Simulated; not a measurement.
ZrO2 (Pnma), relaxed with PBEsol (plane waves, PAW): a = 7.646 Å, b = 3.425 Å, c = 5.394 Å, α = β = γ = 90.00°.

| Quantity | Result |
|---|---|
| gap (eV) | 4.14 |
| ΔH_f (eV/atom) | -3.45 |
| B₀ by P(V) fit (GPa) | 163 |
| electron conductivity mass (mₑ) | 1.6 |

Task: The same phase is relaxed and computed with r²SCAN in the same code. What are the cell and these values now?

Result: a = 7.6746 Å, b = 3.4467 Å, c = 5.4185 Å, α = 90.00°, β = 90.00°, γ = 90.00°.

- gap (eV) = 4.68
- ΔH_f (eV/atom) = -3.69
- B₀ by P(V) fit (GPa) = 166
- electron conductivity mass (mₑ) = 1.7

Not the usual ambient phase: ZrO2, Pnma (Zr on 4c, O on 4c, O on 4c). All cells were relaxed under the symmetry of their starts (and spin orders); stability against distortions was not tested throughout. Rows with no word on spin ran without spin polarisation. Spin–orbit coupling is left out wherever it is not named.

Potentials: the later of the program's two PAW sets.

The program is a plane-wave DFT code.

Formation energies count from the lowest solids of the elements computed at the same level, not from gases.
